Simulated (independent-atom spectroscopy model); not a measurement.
# Angle-resolved photoemission from 3 nm Nb₂O₅ on SiO₂

Simulated: angle-resolved photoelectron peak ratio of a uniform film on a substrate, with effective attenuation lengths from TPP-2M inelastic mean free paths (nominal band gaps) corrected for elastic scattering by the single-scattering albedo, Dirac-Hartree-Slater cross sections, magic-angle geometry in the dipole approximation. Angles are from the surface normal. Film Nb₂O₅ (4.52 g/cm³) on SiO₂ (2.2 g/cm³), photon energy 1486.7 eV, peaks Nb 3p3/2 (film) and Si 2s (substrate).

Attenuation lengths: 1.92 nm for the film peak in the film, 2.22 nm for the substrate peak in the film and 3.46 nm in the substrate.

The ratio is R = R∞·[1 − exp(−d/(L_f cos θ))]/exp(−d/(L_s cos θ)), with L_f and L_s the first two lengths and R∞ = 2.999 the ratio of the bulk signals, which holds the third.

| emission angle (°) | film/substrate ratio |
| --- | --- |
| 0 | 9.18 |
| 10 | 9.44 |
| 20 | 10.3 |
| 30 | 12.0 |
| 40 | 15.3 |
| 45 | 18.1 |
| 50 | 22.5 |
| 55 | 29.7 |
